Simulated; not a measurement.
Li2ZnCl4 (spinel, Fd-3m) at seven volumes, r²SCAN in a plane-wave PAW code, atoms relaxed at each in a fixed cubic cell. One row is withheld.

```tsv
V (Å³/atom)	P (GPa)	gap on the k-mesh (eV)
17.845	4.29	5.17
18.433	?	?
19.021	1.19	5.02
19.610	0.01	4.96
20.198	-0.98	4.89
20.786	-1.81	4.83
21.375	-2.50	4.77
```

Question: Fit the shown pressures and predict the withheld one.

Answer: P = (3/2)B₀(x^(7/2) − x^(5/2))[1 + (3/4)(B′ − 4)(x − 1)] with x = (V₀/V)^(2/3). Least squares on the six rows gives V₀ = 19.614 Å³/atom, B₀ = 35.9 GPa, B′ = 4.92. At V = 18.433, x = 1.0423 and P = 2.60 GPa. The run itself gave 2.60 GPa.

Question: Do the same for the gap.

Answer: A parabola in y = ln(V/V₀) gives E_g = 4.96 + (-2.2)y + (1)y² eV; at y = -0.0621 that is about 5.1 eV. The run gave 5.10 eV.

The first step of the workflow began from a Materials Project structure, measured or hypothetical; the Crystallography Open Database files this formula in space group No. 227, but the cells were not matched. Its standing as an ambient phase is unchecked. The cell was relaxed with r²SCAN under the symmetry of its start; its stability against distortions is not shown here.

Potentials: the later of the program's two PAW sets.
